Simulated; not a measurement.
# MgRh$_{2}$C$_{2}$: reading a single point

```
Rh C Mg
1.0
     3.36410    0.00000    0.00000
    -1.68205    2.91340    0.00000
     0.00000    0.00000    5.79478
Rh C Mg
2 2 1
Cartesian
  0.0000 1.9423 2.1864
  1.6821 0.9711 3.6084
  0.0000 1.9423 4.2568
  1.6821 0.9711 1.5379
  0.0000 0.0000 0.0000
```

Method: r2SCAN, no spin polarisation; PAW, plane waves to 500 eV, 9×9×5 Γ-centred mesh, gaussian occupations (width 0.024 eV), atoms fixed.

What is the formation energy?

0.51 eV an atom against the elements' usual phases (free molecules for gases, crystals otherwise, with no correction for O₂ or N₂), so at this geometry it isn't bound against them. Relaxing would lower it.

Metal or insulator?

It is a metal, with about 1.8 states/eV a cell as the mean within 0.25 eV of the Fermi level, mostly Rh d (54 %) and C p (31 %).

Where is the largest force?

The largest is on Rh1 (and as large on other atoms): 5.37 eV/Å, components (0.00, 0.00, -5.37). It makes 72° with the line to a nearest neighbour, C4 at 2.05 Å.

Describe some of the short contacts.

Rh–C at 2.05 Å: least valence density 0.84 e/Å³ and ELF 0.41 there. Rh–Rh at 2.41 Å: least valence density 0.59 e/Å³ and ELF 0.22 there. Mg–C at 2.48 Å: least valence density 0.15 e/Å³ and ELF 0.05 there. Both are smooth PAW fields, read partly inside the augmentation spheres.

Is the cell too large or too small?

The pressure is 21.3 GPa (compression positive), so with the atoms held at these fractions the cell would first expand; the forces are large, so a full relaxation may end otherwise. The principal stresses 17.9, 23.0, 23.0 GPa differ, so its shape would change too.

Origin: a known structure type with other elements, at an estimated volume, so it need not be a known compound. Caveats: atoms or cell far from equilibrium.

Time and hardware: the run behind this (5 atoms in its input) took 43 s of wall time on one thread (processor not recorded). The program was a development build.
